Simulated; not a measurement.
SiGeO₃:
```
CELL_PARAMETERS angstrom
      3.38929     0.00000     0.00000
      0.00000     3.38929     0.00000
      0.00000     0.00000     4.28237
ATOMIC_POSITIONS crystal
  Si 0.50000 0.50000 0.60093
  Ge 0.00000 0.00000 0.14622
  O  0.00000 0.50000 0.48276
  O  0.50000 0.00000 0.48276
  O  0.50000 0.50000 0.97753
```

Relaxed with LDA. Special points in fractions of this cell's reciprocal vectors: Γ (0.000, 0.000, 0.000); X (0.000, 0.500, 0.000); M (0.500, 0.500, 0.000); Z (0.000, 0.000, 0.500); R (0.000, 0.500, 0.500); A (0.500, 0.500, 0.500).

**Question.** List the band energies nearest the valence-band maximum at these points for plane-wave PAW LDA.

**Answer.** In eV from the valence-band maximum; about four levels below and three above (degenerate sets whole), none deeper than 8.9 eV; points with the same levels are listed once.

```tsv
k	below	above
Γ	-3.43 -3.43 -3.11 -3.11	1.81 4.52 5.73 5.73
X	-4.67 -3.50 -3.02 0.00	2.43 4.92 5.49
M	-5.09 -5.09 -4.17 -3.04 -1.48	3.06 5.37 5.37
Z	-4.04 -4.04 -4.04 -3.02 -3.02 -2.19	1.63 3.53 6.04 6.04
R	-4.81 -3.39 -3.11 -0.52	4.06 4.66 4.69
A	-4.16 -2.56 -2.56 -1.48	4.94 4.94 5.15
```

Space group P4mm. The start of the workflow was typed in or built on a structure type; neither database checked (COD, Materials Project) lists it. Whether it is the stable phase at ambient conditions was not checked. Symmetry was held in the LDA relaxation. At this level the phase is dynamically unstable (imaginary phonons). Spin–orbit coupling is left out wherever it is not named.

Potentials: the later of the program's two PAW sets.
